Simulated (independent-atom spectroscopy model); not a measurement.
Photon attenuation of Yb₂H₆Ru

Material: Yb₂H₆Ru, density 8.424 g/cm³ (from a DFT-relaxed cell). Mixture-rule values, computed from tabulated elemental coefficients (Elam et al. 2002): photoabsorption, coherent and incoherent scattering.

```csv
hν (keV),μ/ρ (cm²/g),half-value layer (mm),photo (%),coherent (%),incoherent (%)
3.01,1677,0.000491,99.5,0.5,0.0
15.5,90.26,0.00912,97.4,2.5,0.1
20,46.33,0.0178,96.2,3.6,0.2
30,21.77,0.0378,95.1,4.5,0.4
40,10.14,0.0811,92.6,6.3,1.0
80,5.775,0.142,94.4,3.7,1.9
150,1.159,0.710,85.0,6.1,8.9
230,0.4307,1.91,70.8,7.6,21.7
356,0.1908,4.31,49.8,7.5,42.7
```
